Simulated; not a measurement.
MoPt2 in space group Immm (No. 71; Mo on 2a, Pt on 4i) at seven volumes, plane-wave PAW PBE, shape and atoms relaxed at each. One row is withheld.

```
V (Å³/atom)  P (GPa)
-----------  -------
14.004         32.46
14.465         19.64
14.927             ?
15.389         -0.01
15.850         -7.46
16.312        -13.64
16.774        -18.76
```

### Question
Fit the shown pressures and predict the withheld one.

### Answer
P = (3/2)B₀(x^(7/2) − x^(5/2))[1 + (3/4)(B′ − 4)(x − 1)] with x = (V₀/V)^(2/3). Least squares on the six rows gives V₀ = 15.388 Å³/atom, B₀ = 271 GPa, B′ = 5.09. At V = 14.927, x = 1.0205 and P = 8.91 GPa. The run itself gave 8.93 GPa.

The workflow started from a Materials Project entry (that database holds measured and hypothetical structures alike); the Crystallography Open Database files this formula in space group No. 71, but the cells were not matched. Whether it is the stable phase at ambient conditions was not checked. The PBE relaxation kept the symmetry of its start; of distortions, only those at the zone centre were tested. No spin polarisation was allowed. Scalar-relativistic: spin–orbit coupling is off unless named, which matters more the heavier the elements.

Potentials: the later of the program's two PAW sets.
